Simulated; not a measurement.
Eu:
```
CELL_PARAMETERS angstrom
      1.83531    -3.18112     0.00000
      1.83531     3.18112     0.00000
      0.00000     0.00000     5.91336
ATOMIC_POSITIONS crystal
  Eu 0.83353 0.16647 0.75000
  Eu 0.16647 0.83353 0.25000
```
The run started spin-polarised and ended ferromagnetic.

Relaxed with LDA. Special points in fractions of this cell's reciprocal vectors: Γ (0.000, 0.000, 0.000); Y (-0.500, 0.500, 0.000); C0 (-0.333, 0.667, 0.000); Σ0 (0.333, 0.333, 0.000); Z (0.000, 0.000, 0.500); A0 (0.333, 0.333, 0.500); E0 (-0.333, 0.667, 0.500); T (-0.500, 0.500, 0.500); S (0.000, 0.500, 0.000); R (0.000, 0.500, 0.500).

Q: List the band energies nearest the Fermi level at these points for LDA in a plane-wave PAW code.

A: In eV from the Fermi level; about four levels below and three above (degenerate sets whole), none deeper than 8.9 eV; points with the same levels are listed once.

```csv
k,below,above
Γ ↑,-0.35 -0.35 -0.29 -0.28,1.52 1.90 1.91
Y ↑,-0.33 -0.32 -0.29 -0.26,0.56 1.64 1.65
C0 ↑,-0.33 -0.33 -0.32 -0.32 -0.20 -0.11,1.30 1.31 2.63
Z ↑,-0.32 -0.32 -0.32 -0.32 -0.28 -0.28,1.11 1.11 1.82 1.82
A0 ↑,-0.41 -0.41 -0.32 -0.32,0.06 0.06 0.10 0.10
T ↑,-0.33 -0.33 -0.32 -0.32,0.21 0.21 2.08 2.08
S ↑,-0.33 -0.32 -0.29 -0.27,0.56 1.63 1.66
Γ ↓,-3.67 -1.08,2.35 2.86 2.87 2.87
Y ↓,-0.64 -0.42 -0.02,1.50 2.49 2.71
C0 ↓,-0.01,0.68 0.69 0.85
Z ↓,-2.14 -2.14,1.84 1.84 2.88 2.88
A0 ↓,–,0.45 0.45 0.66 0.66
T ↓,-0.86 -0.86,1.01 1.01 2.69 2.69
S ↓,-0.64 -0.42 -0.03,1.50 2.50 2.70
R ↓,-0.85 -0.85,1.01 1.01 2.69 2.69
```

Space group P6_3/mmc (hcp (Mg type)). The workflow started from a Materials Project entry (that database holds measured and hypothetical structures alike); the Crystallography Open Database copy checked does not list it. It is not the phase usual at ambient conditions (space group No. 229). The LDA relaxation kept the symmetry of its start; its stability against distortions is not shown here. The final state is ferromagnetic, chosen from 5 collinear starts compared on coarse meshes (ties went to the first, and starts can fall back to one state), not a proven ground state. The 4f shell is in the valence, and the state reached may lie above the lowest one. No Hubbard U is applied. Point labels and valley counts follow the cell and symmetry of the run, lower than the named group. Spin–orbit coupling is left out wherever it is not named.

Potentials: the earlier of the program's two PAW sets. The files were generated under PBE; for other functionals the program regenerates the frozen cores, and for LDA and PBEsol the local potential too.
